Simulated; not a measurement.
# ThMn in the CsCl-type structure

Computed with an electronic-structure code (plane waves, PAW, 500 eV cutoff): r²SCAN, scalar-relativistic, collinear spin, 10×10×10 k-mesh, Gaussian smearing of 0.05 eV. The datasets are the program's generated set soft_2.

```cif
data_structure
_symmetry_space_group_name_H-M 'P 1'
_symmetry_Int_Tables_number 1
_cell_length_a 3.6798
_cell_length_b 3.6798
_cell_length_c 3.6798
_cell_angle_alpha 90.000
_cell_angle_beta 90.000
_cell_angle_gamma 90.000
_cell_volume 49.83
loop_
_atom_site_label
_atom_site_type_symbol
_atom_site_fract_x
_atom_site_fract_y
_atom_site_fract_z
_atom_site_occupancy
Th1 Th 0.00000 0.00000 0.00000 1
Mn1 Mn 0.50000 0.50000 0.50000 1
```

The structure was built from a prototype; whether the compound forms in it isn't claimed.

The geometry is fixed. Moments are started on Mn in several ways. q is the propagation vector of an order in a doubled cell, in units of this cell's reciprocal vectors; doubled cells take an equivalent mesh or are counted from a ferromagnetic run in the same cell, unless said otherwise. Energies count from the first row, the state in which the cell was relaxed.

The starts:
- ferromagnetic
- no spin polarisation
- antiparallel, q = (0, 0, 1/2)
- antiparallel, q = (0, 1/2, 1/2)
- antiparallel, q = (1/2, 1/2, 1/2)
- small parallel moments

Which start ends lowest, and how far above it lies the solution without spin polarisation?

Lowest, alike within 0.5 meV/atom: ferromagnetic; small parallel moments (which grew into the full parallel moments). Without spin polarisation the energy is 677 meV/atom higher.

```
                            start  largest typed moment (μB)  ΔE (meV/atom)  gap on the mesh (eV)  P (GPa)  final spin moments (μB)
                    ferromagnetic                       4.45            0.0                 metal      0.0        Th -0.35; Mn 4.02
             no spin polarisation                       0.00          676.7                 metal    -13.1                     none
    antiparallel, q = (0, 0, 1/2)                       3.50           65.1                 metal      0.5           Mn 4.01, -4.01
  antiparallel, q = (0, 1/2, 1/2)                       3.50          102.1                 metal      0.0           Mn 4.07, -4.07
antiparallel, q = (1/2, 1/2, 1/2)                       3.50          146.9                 metal      1.2           Mn 4.15, -4.15
           small parallel moments                       0.50            0.0                 metal      0.0        Th -0.35; Mn 4.02
```

The program noted a lower state or an instability beside: antiparallel, q = (0, 0, 1/2); antiparallel, q = (0, 1/2, 1/2); antiparallel, q = (1/2, 1/2, 1/2). The lower rows of the table may be what it saw.

The moments on the other atoms differ between rows, so the energies hold more than the order of the magnetic atoms.

The cell was relaxed in the state of the first row, and its shape doesn't suit: antiparallel, q = (0, 0, 1/2) (uneven stress of 1.9 GPa); antiparallel, q = (0, 1/2, 1/2) (uneven stress of 2.6 GPa).

r²SCAN tends to overstate moments and magnetic energies in metals.

Without spin polarisation the pressure is 13.2 GPa lower than in the lowest state, so the magnetic solution wants the larger cell.

Only orders that fit these small cells were tried, so the real crystal's order may be another.

No spin–orbit coupling, a notable omission for heavy elements. The run wasn't fully tested for a lower electronic state. Site moments are of spin, integrated over atomic spheres.

Timing: 7 of the runs behind this (inputs of 2 to 4 atoms) took 6.5 to 56 s of wall time each (median 27 s), on 2 threads (processor not recorded). The program was a development build.
